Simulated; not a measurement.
Input:

Input:
```yaml
crystal:
  lattice:
    - [6.9317025656, 0.0, 0.0]
    - [0.0, 4.2077844162, 0.0]
    - [0.0, 0.0, 7.2525810603]
  atoms:
    - { symbol: Y, position: [0.5076588957, 0.25, 0.2074771321] }
    - { symbol: Y, position: [0.4923411043, 0.75, 0.7925228679] }
    - { symbol: Y, position: [0.9923411043, 0.75, 0.7074771321] }
    - { symbol: Y, position: [0.0076588957, 0.25, 0.2925228679] }
    - { symbol: Ni, position: [0.308796265, 0.25, 0.5809895198] }
    - { symbol: Ni, position: [0.691203735, 0.75, 0.4190104802] }
    - { symbol: Ni, position: [0.191203735, 0.75, 0.0809895198] }
    - { symbol: Ni, position: [0.808796265, 0.25, 0.9190104802] }
    - { symbol: Ge, position: [0.6978095629, 0.25, 0.5887555238] }
    - { symbol: Ge, position: [0.3021904371, 0.75, 0.4112444762] }
    - { symbol: Ge, position: [0.8021904371, 0.75, 0.0887555238] }
    - { symbol: Ge, position: [0.1978095629, 0.25, 0.9112444762] }
kpoints:
  mp_grid: { grid: [6, 10, 6] }
  band_path:
    path:
      - [[0.0, 0.0, 0.0], [0.5, 0.0, 0.0], [0.5, 0.5, 0.0], [0.0, 0.5, 0.0], [0.0, 0.0, 0.0], [0.0, 0.0, 0.5], [0.5, 0.0, 0.5], [0.5, 0.5, 0.5], [0.0, 0.5, 0.5], [0.0, 0.0, 0.5]]  # Γ-X-S-Y-Γ-Z-U-R-T-Z
      - [[0.5, 0.0, 0.0], [0.5, 0.0, 0.5]]  # X-U
      - [[0.0, 0.5, 0.0], [0.0, 0.5, 0.5]]  # Y-T
      - [[0.5, 0.5, 0.0], [0.5, 0.5, 0.5]]  # S-R
    npoints: 9
hamiltonian:
  xc: r2scan
  pseudopotentials: { kind: paw }
scf:
  n_extra_bands: 24
  convergence: { dr2_threshold: 0.0000000001 }
  occupations: { method: gaussian, width: 0.05 }
checkpoint: { write: metal.run }
output:
  forces: true
  stress: true
  eigenvalues: true
  cutoff_correction: 700 eV
  dos:
    e_range: [-15.0, 12.0]
    de: 0.05
    nscf_kmesh: { grid: [9, 15, 9] }
    projected: { site_lists: { cell: [Ge, Ni, Y] } }
```

Output (shortened):

```
Pseudopotential: Y, paw, valence charge 11
Pseudopotential: Ni, paw, valence charge 18
Pseudopotential: Ge, paw, valence charge 14
Functional definition: r2SCAN
Crystal: 12 atoms, lattice volume = 211.537 Å³
Basis set: ecut = 500 eV, 5385 PW (Γ), exchange–correlation on 216×128×216 points (64 copies of the dense FFT grid, shifted against one another)
Bands: 110, of which v1, the nominal top of the filled ones, is band 86 counted from 1 (85 counted from 0)
Symmetry: 8 space group operations
Space group: Pnma (ITA 62), of the structure as read, at distance tolerance 6.0e-5 Å
k-points: 96 of 360
SCF iter   1: F=—  HF=-56041.564172 eV  |F-HF|=—  |Δ(HF+E_count)|=         —  Δρ=3.46e-2  dr2=2.38e0  dr2_τ=2.26e-1  ethr=1.77e-3  ⟨swp⟩=5.5  Hψ=35453  notcnv=0  defer=785
preconditioner: auto → Kerker (q_TF=auto, 2.636 Å⁻¹)
SCF iter   2: F=—  HF=-56042.156880 eV  |F-HF|=—  |Δ(HF+E_count)|=   5.93e-1  Δρ=5.49e-2  dr2=4.24e0  dr2_τ=3.29e-2  ethr=1.38e-3  ⟨swp⟩=2.6  Hψ=15690  notcnv=0  defer=1717
SCF iter   3: F=—  HF=-56041.785979 eV  |F-HF|=—  |Δ(HF+E_count)|=   3.71e-1  Δρ=1.29e-2  dr2=2.09e-1  dr2_τ=2.72e-3  ethr=1.38e-3  ⟨swp⟩=2.0  Hψ=11631  notcnv=0  defer=1717
SCF iter   4: F=—  HF=-56041.752320 eV  |F-HF|=—  |Δ(HF+E_count)|=   3.37e-2  Δρ=1.26e-2  dr2=2.38e-1  dr2_τ=2.99e-3  ethr=1.21e-4  ⟨swp⟩=2.0  Hψ=14658  notcnv=0  defer=1713
SCF iter   5: F=—  HF=-56041.740914 eV  |F-HF|=—  |Δ(HF+E_count)|=   1.14e-2  Δρ=1.99e-3  dr2=6.43e-3  dr2_τ=5.90e-5  ethr=1.21e-4  ⟨swp⟩=2.0  Hψ=11361  notcnv=0  defer=1713
SCF iter   6: F=—  HF=-56041.741455 eV  |F-HF|=—  |Δ(HF+E_count)|=   5.40e-4  Δρ=2.46e-3  dr2=1.04e-2  dr2_τ=5.02e-5  ethr=3.74e-6  ⟨swp⟩=2.0  Hψ=17610  notcnv=0  defer=1713
SCF iter   7: F=—  HF=-56041.740904 eV  |F-HF|=—  |Δ(HF+E_count)|=   5.50e-4  Δρ=2.10e-4  dr2=7.87e-5  dr2_τ=1.25e-6  ethr=3.74e-6  ⟨swp⟩=2.0  Hψ=11035  notcnv=0  defer=1713
SCF iter   8: F=—  HF=-56041.740921 eV  |F-HF|=—  |Δ(HF+E_count)|=   1.67e-5  Δρ=4.75e-5  dr2=4.21e-6  dr2_τ=1.47e-7  ethr=4.58e-8  ⟨swp⟩=2.0  Hψ=13200  notcnv=0  defer=1713
SCF iter  15: F=-56041.741220 eV  HF=-56041.741220 eV  |F-HF|=2.18e-11  |Δ(HF+E_count)|=  2.18e-11  Δρ=1.52e-7  dr2=4.96e-11  dr2_τ=2.75e-13  ethr=1.00e-12  ⟨swp⟩=9.3  Hψ=42726  notcnv=0
SCF 1 converged in 15 iterations: F = -56041.741220 eV  dr2 = 4.96e-11
NSCF: frozen V_eff on 112 k-points
NSCF: frozen V_eff on 200 k-points
SCF converged after 15 iterations
Free energy (F): -56041.741220 eV
Harris-Foulkes:  -56041.741220 eV  (|F-HF|=2.18e-11)
Internal energy: -56041.732346 eV  (E = F + TS)
E sigma→0 (E₀):  -56041.736783 eV
Entropy (-TS):   -0.008874 eV (-0.739 meV/atom)
Estimated correction to a cutoff of 700 eV: -0.021161 eV
Fermi energy:    13.488256 eV
--- Per-component energies (eV) ---
  E_band       = -2185.040317
  E_kinetic    = 2813.500991
  E_local      = -28729.540614  (includes V_loc(G=0)·N_el)
  E_nonlocal   = 4447.635838
  E_hartree    = 12296.170488
  E_xc         = -1272.601380
  E_vxc        = -1641.183445  (∫ρ·V_xc dr)
  E_paw        = -26092.211300  (= ΣΔE_a)
  E_vpaw       = -3767.250238  (= ΣTr[D̂ρ^β])
  E_aug_tail   = 0.001022  (compensation charges beyond the density's cutoff)
  E_vtau       = 99.456153  (kinetic-family band-sum trace: ∫τ·v_τ [+ j·A + Jᵃ·Aᵃ] dr)
  E_ewald      = -19498.528240
  E_core_change = -6.159151  (= ΣΔE_core)
  E_smearing   = -0.008874  (= −TS)
  E_closure    =  0.000000  (closes the sum)
  Σ components = -56041.741220   (vs F -56041.741220, Δ=0.00e0)
  [band-id]    e_kinetic+e_local+e_nonlocal+2·e_hartree+e_vxc+e_vpaw+e_augmentation_tail+e_vtau = -2185.039317   (vs E_band -2185.040317, Δ=1.00e-3)
--- Forces (eV/Å), atoms counted from 1 ---
  atom   1  Y      0.00065154     0.00000000     0.00267562
  atom   2  Y     -0.00065154     0.00000000    -0.00267562
  atom   3  Y     -0.00065154     0.00000000     0.00267562
  atom   4  Y      0.00065154     0.00000000    -0.00267562
  atom   5  Ni    -0.00058572     0.00000000    -0.00085180
  atom   6  Ni     0.00058572     0.00000000     0.00085180
  atom   7  Ni     0.00058572     0.00000000    -0.00085180
  atom   8  Ni    -0.00058572     0.00000000     0.00085180
  atom   9  Ge    -0.00043290     0.00000000    -0.00168858
  atom  10  Ge     0.00043290     0.00000000     0.00168858
  atom  11  Ge     0.00043290     0.00000000    -0.00168858
  atom  12  Ge    -0.00043290     0.00000000     0.00168858
  max |Σ_I F_I| component: 5.20e-18 eV/Å
--- Stress (GPa, compression-positive) ---
       -0.009941       0.000000       0.000000
        0.000000       0.007043       0.000000
        0.000000       0.000000       0.002765
  P = ⅓ Tr σ =  0.0000 GPa ( 0.000 kbar)
--- Band table (eV; the first three rows and the last of 96) ---
  k-point 0: bands = ["-93.0552", "-93.0552", "-93.0552", "-93.0552", "-52.0341", "-52.0340", "-52.0340", "-52.0339", "-51.9695", "-51.9694", "-51.9691", "-51.9690", "-51.9405", "-51.9404", "-51.9396", "-51.9395", "-30.2351", "-30.2164", "-30.2044", …
  k-point 1: bands = ["-93.0552", "-93.0552", "-93.0552", "-93.0552", "-52.0341", "-52.0340", "-52.0340", "-52.0339", "-51.9695", "-51.9694", "-51.9691", "-51.9690", "-51.9404", "-51.9404", "-51.9396", "-51.9395", "-30.2343", "-30.2188", "-30.2022", …
  k-point 2: bands = ["-93.0552", "-93.0552", "-93.0552", "-93.0552", "-52.0341", "-52.0340", "-52.0340", "-52.0339", "-51.9695", "-51.9694", "-51.9690", "-51.9690", "-51.9404", "-51.9404", "-51.9396", "-51.9396", "-30.2317", "-30.2233", "-30.1979", …
  k-point 95: bands = ["-93.0552", "-93.0552", "-93.0552", "-93.0552", "-52.0340", "-52.0340", "-52.0340", "-52.0340", "-51.9694", "-51.9694", "-51.9694", "-51.9694", "-51.9400", "-51.9400", "-51.9400", "-51.9400", "-30.2075", "-30.2075", "-30.2075", …
```

Cost: roughly 12 core-minutes on shared cores.

The workflow started from a Materials Project entry (that database holds measured and hypothetical structures alike); the Crystallography Open Database copy checked does not list it. With Ni and Ge taken as one species the cell has the higher symmetry Imma, so it may be an ordered model of a mixed-site phase. Whether it is the stable phase at ambient conditions was not checked. The r²SCAN relaxation kept the symmetry of its start; whether a distortion lowers the energy is not shown. The run is not spin-polarised. Scalar-relativistic: spin–orbit coupling is off unless named, which matters more the heavier the elements.

Potentials: the later of the program's two PAW sets.

The program is a plane-wave DFT code.
